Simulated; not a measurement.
**SiO2 with Nb replacing Si: gradients before and after relaxing the atoms**

Start: a supercell of SiO2 (cristobalite type, P4_12_12) built from a structure deposited in the COD, with all atoms left at the host's positions.

```cif
data_NbSi15O32
_symmetry_space_group_name_H-M 'C2'
_symmetry_Int_Tables_number 5
_cell_length_a 13.9260
_cell_length_b 14.0912
_cell_length_c 9.9058
_cell_angle_alpha 90.000
_cell_angle_beta 134.662
_cell_angle_gamma 90.000
loop_
_atom_site_label
_atom_site_type_symbol
_atom_site_symmetry_multiplicity
_atom_site_Wyckoff_symbol
_atom_site_fract_x
_atom_site_fract_y
_atom_site_fract_z
Nb Nb 2 a 0.0000 0.8505 0.0000
Si2 Si 2 a 0.5000 0.8505 0.0000
Si3 Si 4 c 0.7500 0.6005 0.5000
Si5 Si 4 c 0.9755 0.7500 0.7010
Si6 Si 4 c 0.4755 0.7500 0.7010
Si7 Si 4 c 0.2255 0.0000 0.2010
Si8 Si 4 c 0.7255 0.0000 0.2010
Si9 Si 4 c 0.2500 0.6495 0.0000
Si11 Si 2 b 0.5000 0.8995 0.5000
Si12 Si 2 b 0.0000 0.8995 0.5000
O17 O 4 c 0.1232 0.9142 0.0682
O18 O 4 c 0.6232 0.9142 0.0682
O19 O 4 c 0.8732 0.6642 0.5682
O20 O 4 c 0.3732 0.6642 0.5682
O21 O 4 c 0.1282 0.7159 0.8283
O22 O 4 c 0.6282 0.7159 0.8283
O23 O 4 c 0.3782 0.9659 0.3283
O24 O 4 c 0.8782 0.9659 0.3283
O25 O 4 c 0.3050 0.5858 0.9318
O26 O 4 c 0.8050 0.5858 0.9318
O27 O 4 c 0.5550 0.8358 0.4318
O28 O 4 c 0.0550 0.8358 0.4318
O29 O 4 c 0.5499 0.7841 0.1717
O30 O 4 c 0.0499 0.7841 0.1717
O31 O 4 c 0.2999 0.5341 0.6717
O32 O 4 c 0.7999 0.5341 0.6717
```

One atom of each set is listed; the run and its k-mesh use a cell of 48 atoms with edges of 9.91, 9.91, 9.91 Å.

Method: Kohn–Sham DFT, PBE, plane waves and PAW, scalar-relativistic, 420 eV cutoff, Γ-centred 3×3×3 k-points, Fermi–Dirac smearing 0.01 eV, cell charge +1.

The largest force at the start is 14 eV/Å. Relaxing the ions at fixed cell moves them by 0.429 Å at most (atom 30, O) and 0.247 Å rms.

```csv
site,moved (Å),first shell before,first shell after,V_zz before (10²¹ V/m²),η before
Nb,0.237,4 O at 1.60–1.61 Å,4 O at 1.84–1.85 Å,-1.09,0.16
Si3,0.248,4 O at 1.60–1.61 Å,4 O at 1.62–1.64 Å,0.33,0.65
Si5,0.330,4 O at 1.60–1.61 Å,4 O at 1.61–1.67 Å,1.01,0.72
Si6,0.160,4 O at 1.60–1.61 Å,4 O at 1.62–1.63 Å,-0.24,0.81
Si7,0.142,4 O at 1.60–1.61 Å,4 O at 1.61–1.67 Å,0.81,0.34
Si8,0.138,4 O at 1.60–1.61 Å,4 O at 1.62–1.63 Å,-0.32,0.54
Si9,0.116,4 O at 1.60–1.61 Å,4 O at 1.62–1.63 Å,-0.38,0.38
Si11,0.002,4 O at 1.60–1.61 Å,4 O at 1.62–1.63 Å,-0.22,0.46
Si12,0.017,4 O at 1.60–1.61 Å,4 O at 1.62–1.64 Å,-0.47,0.48
O17,0.290,"1 Nb at 1.60 Å, 1 Si at 1.61 Å, angle 147°","1 Si at 1.67 Å, 1 Nb at 1.84 Å, angle 137°",4.40,0.08
O21,0.194,"2 Si at 1.60–1.61 Å, angle 147°","2 Si at 1.61–1.63 Å, angle 150°",9.10,0.17
O28,0.142,"2 Si at 1.60–1.61 Å, angle 147°","2 Si at 1.62–1.64 Å, angle 142°",9.32,0.09
O30,0.429,"1 Si at 1.60 Å, 1 Nb at 1.61 Å, angle 147°","1 Si at 1.67 Å, 1 Nb at 1.85 Å, angle 137°",4.56,0.06
O31,0.287,"2 Si at 1.60–1.61 Å, angle 147°","2 Si at 1.63–1.64 Å, angle 135°",9.41,0.18
```

Task: How do the gradients change?

Result: 

| site | V_zz after | η after | change of V_zz |
| --- | --- | --- | --- |
| Nb | -2.37 | 0.15 | – |
| Si3 | 1.09 | 0.38 | +0.76 |
| Si5 | 2.68 | 0.52 | +1.67 |
| Si6 | -0.60 | 0.61 | -0.36 |
| Si7 | 2.34 | 0.18 | +1.53 |
| Si8 | -0.59 | 0.70 | -0.27 |
| Si9 | 0.84 | 0.86 | – |
| Si11 | 0.53 | 0.11 | – |
| Si12 | 1.34 | 0.16 | – |
| O17 | 5.26 | 0.24 | +0.86 |
| O21 | 9.82 | 0.13 | +0.72 |
| O28 | 9.49 | 0.18 | +0.17 |
| O30 | 5.56 | 0.22 | +1.00 |
| O31 | 8.99 | 0.35 | -0.42 |

The largest change of V_zz along a kept axis is on Si5, from 1.01 to 2.68. The whole tensor moves most on O21, by 3.22 along its most changed direction. Small gradients that grow severalfold: Si3 (0.33 to 1.09). In per cent, |V_zz| changes by +166 to +191 on Si, -4 to +22 on O (all sites that start above 0.5, bar those whose gradient vanishes or changes sign or whose main axis turns by over 40°). Where |V_zz| stays above 0.1 and the axes keep their order, η moves most on Si3, from 0.65 to 0.38. On Si7, Si8, Si6 V_xx and V_yy change places (or their axes turn by over 50°), so the two values of η hide a larger change. On Nb, Si12, Si9, Si11, Si2 (not all in the table) the largest principal value lies along another axis in the second run, so the two V_zz can't be compared directly. The table leaves out 12 of the 26 sites, with |V_zz| up to 9.87; their tensors move by 1.84 at most along any direction. The statements above cover all sites. The host's own positions weren't relaxed first, so part of the change far from the defect can be the host's relaxation.

The defect repeats with the cell of 48 atoms, so it feels its images: sites between two images don't show the values beside a lone defect, and zeros or small values of η there can come from the images' arrangement. O and Si carry a gradient in the pure host already, so the values there aren't the defect's effect alone. A uniform background compensates the cell's charge. Without spin–orbit coupling (the program notes it for Nb) the gradients can shift by some per cent, and by up to a factor of two, as the program warns.
Before: The cell keeps the host's lattice, where the PBE pressure is 15 GPa (in a charged cell this depends on the convention for the mean potential). The neighbours have not yet relaxed around the defect (largest force 14 eV/Å), so the values at and beside it are those of a strained start, not of the defect in a real crystal.
After: The relaxation keeps the site symmetry 2 of the start, so the impurity can move only along its axis; a start off the site could end lower.

Of two timed runs behind this (inputs of 48 atoms), the shorter took 5.9 min of wall time and the longer 26 min, on one thread of Arm Neoverse V1. Launch command: `dft run input.yaml --threads 1 --pin off --max-ram 3072MiB --backend cpu --events-out ev --progress --plain --runs-dir out`. The machines were shared with other jobs. The program was a development build.
